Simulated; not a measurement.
Problem. NbIr (L1₀ or tetragonal B2, space group No. 123) is relaxed with LDA (plane waves, PAW). What lattice parameters of the conventional cell result?

Solution. a = 2.823 Å, c = 3.837 Å.

Space group P4/mmm (L1₀ or tetragonal B2). The first step of the workflow began from a Materials Project structure, measured or hypothetical; the Crystallography Open Database files this formula in space group No. 123, but the cells were not matched. Whether it is the stable phase at ambient conditions was not checked. The LDA relaxation kept the symmetry of its start; of distortions, only those at the zone centre were tested. No spin polarisation was allowed. Axis ratios of metals converge slowly with the k-mesh, so a and c are less sure than the volume. Spin–orbit coupling is left out wherever it is not named.

Potentials: the later of the program's two PAW sets.
